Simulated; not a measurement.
Formation energies in the C–W system, lowest calculated structure of each composition. These are r2SCAN (plane waves to 500 eV, PAW, scalar-relativistic) values and carry that method's errors. Element references, the lowest calculated here: C (R-3m), W (Im-3m).

```tsv
phase	x(W)	space group	E_f (eV/atom)
C	0.000	R-3m	0.00
WC2	0.333	I4/mmm	1.14
WC	0.500	P-6m2	-0.18
W	1.000	Im-3m	0.00
```

### Question
Construct the convex hull: which compounds lie on it, and how far above it are the others?

### Answer
WC2 is a hypothetical cell, made by putting C in place of Si in the I4/mmm structure of WSi2. A lower structure may exist, so its height above the hull is an upper bound for that composition. On the hull: WC. WC2 1.26 eV/atom above.

Hull of the energies calculated here, no anion corrections, zero temperature, no zero-point energy; an uncalculated phase could lie lower. Values are rounded to 0.01 eV/atom. Not shown to be the ambient phase of their composition (a lower form may be missing, and a cell relaxed within its start's symmetry can be a saddle point): WC2 (I4/mmm). Spin-orbit coupling is missing from these energies, which matters for elements this heavy. The compounds carry no spin polarisation.
